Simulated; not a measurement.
CrN in space group Pmmn (No. 59; Cr on 2a, N on 2b), the unnamed program at the PBEsol level (PAW), all energies at zero smearing, with the estimated change up to a 700 eV cutoff added, with one set of potentials and settings (totals compare only within such a set). Cell of 8 atoms (4 Cr, 4 N): -14915.439 eV.

```tsv
element	reference phase	E (eV/atom)
Cr	Im-3m, 1 atoms in the cell	-3349.1978
N	P2_13, 8 atoms in the cell	-378.4882
```

Formation energy per atom, worked out: (-14915.439 − 4×(-3349.1978) − 4×(-378.4882))/8 = -0.587 eV/atom (-57 kJ per mol of atoms), at 0 K, without zero-point energy or fitted corrections.

The workflow started from a Materials Project entry (that database holds measured and hypothetical structures alike); the Crystallography Open Database copy checked does not list it. COD files the formula under space group No. 225. Its standing as an ambient phase is unchecked. The cell was relaxed with PBEsol under the symmetry of its start, as lowered by the spin order; whether a distortion lowers the energy is not shown. Spin order of the final state: antiferromagnetic, chosen from 5 collinear starts compared on coarse meshes (ties went to the first, and starts can fall back to one state), not a proven ground state. No Hubbard U is applied. The references are the lowest solids computed at this level, not always the standard phases (solids in place of the gases).

Potentials: the later of the program's two PAW sets.
